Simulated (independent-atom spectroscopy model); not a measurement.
Calculated thin-foil intensities (RBEB ionisation, xraylib yields and rates) for an ideal detector. Only a fixed set of main lines is modelled (Kα, Kβ; from Sc Lℓ, Lη, Lα, Lβ1-4,6,15, Lγ1-3; from Gd Mα and Mβ, which are rough), and Siegbahn partners within 80 eV are merged at their weighted mean. Lines under 0.5 % are left out. Conditions: 60 keV beam, spectrum up to 20 keV.

Question: Every element of the compound shows at least one peak. Which elements are present, and in what ratio?

```csv
energy (keV),relative intensity
0.183,17.2
0.525,100.0
1.041,38.1
1.487,42.8
1.554,0.57
```

In this model the signal per atom, relative to the largest, is 0.402 for the peak at 0.183, 0.668 for the peak at 0.525, 0.890 for the peak at 1.041, 1.00 for the peak at 1.487.

Answer: Na₂Al₂B₂O₇. Assignments: 0.183 B Kα1,2, 0.525 O Kα1,2, 1.041 Na Kα1,2, 1.487 Al Kα1,2, 1.554 Al Kβ1,3. Intensity over signal per atom gives B 17.2/0.402 ≈ 43, O 100.0/0.668 ≈ 150, Na 38.1/0.890 ≈ 43, Al 42.8/1.00 ≈ 43, in the ratio 2 : 7 : 2 : 2.
